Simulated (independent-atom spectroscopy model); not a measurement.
X-ray reflectivity of Co / InP

Calculated: specular X-ray reflectivity by Parratt recursion with Névot-Croce roughness and Henke factors; no beam divergence or background; θ is the grazing angle of incidence, not 2θ. Photon energy 10000 eV; layers from the top.

```tsv
layer	density (g/cm³)	thickness (nm)	roughness of its top (nm)
Co	7.58	3.27	0.19
InP	4.81	substrate	0.71
```

(θ (°), log₁₀ R): (0.100, -0.03), (0.150, -0.05), (0.200, -0.09), (0.250, -0.39), (0.300, -0.83), (0.350, -1.09), (0.400, -1.31), (0.450, -1.50), (0.500, -1.68), (0.550, -1.85), (0.600, -2.02), (0.650, -2.19), (0.700, -2.36), (0.750, -2.54), (0.800, -2.71), (0.850, -2.89), (0.900, -3.06), (0.950, -3.22), (1.000, -3.37), (1.050, -3.50), (1.100, -3.60), (1.150, -3.68), (1.200, -3.73), (1.250, -3.78), (1.300, -3.82), (1.350, -3.87), (1.400, -3.91), (1.450, -3.96), (1.500, -4.01), (1.550, -4.07), (1.600, -4.13), (1.650, -4.20), (1.700, -4.26), (1.750, -4.33), (1.800, -4.40), (1.850, -4.46), (1.900, -4.53), (1.950, -4.59), (2.000, -4.65), (2.050, -4.71), (2.100, -4.76), (2.150, -4.81), (2.200, -4.86), (2.250, -4.91), (2.300, -4.96), (2.350, -5.01), (2.400, -5.05), (2.450, -5.10), (2.500, -5.14), (2.550, -5.19), (2.600, -5.24), (2.650, -5.28), (2.700, -5.33), (2.750, -5.38), (2.800, -5.42), (2.850, -5.47), (2.900, -5.51), (2.950, -5.55), (3.000, -5.60), (3.050, -5.64)

The reflectivity stays below one half from 0.25° on. Away from its ends the grid shows no minima deeper than 0.02 in log₁₀ R, and log₁₀ R is -5.6 at 3.05°.
